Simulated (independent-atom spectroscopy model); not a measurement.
## Sr₂HfCrO₆: ion backscattering

Material: Sr₂HfCrO₆, density 6.494 g/cm³ (from a DFT-relaxed cell). Calculated for a thin film: kinematic factor at the mean atomic weight, Rutherford cross section in the laboratory frame with L'Ecuyer screening, area = atoms × cross section. Energy loss, isotope splitting and nuclear resonances are left out, resolution is ideal, and atoms about as light as the ion give no peak.

Conditions: 1 MeV ⁴He ions, scattering angle 120°.

```tsv
energy (keV)	assignment	relative intensity	kinematic factor	cross section (b/sr)
464	O	7.1	0.4635	0.547
793	Cr	11.3	0.7934	5.23
872	Sr	56.6	0.8718	13.1
935	Hf	100.0	0.9349	46.3
```

Problem. How do the shares of the listed intensity compare with the atomic fractions?

Solution. Hf: 57.2 % of the intensity, 10.0 % of the atoms; Sr: 32.3 % of the intensity, 20.0 % of the atoms; Cr: 6.5 % of the intensity, 10.0 % of the atoms; O: 4.1 % of the intensity, 60.0 % of the atoms. The Rutherford cross section grows roughly as Z².
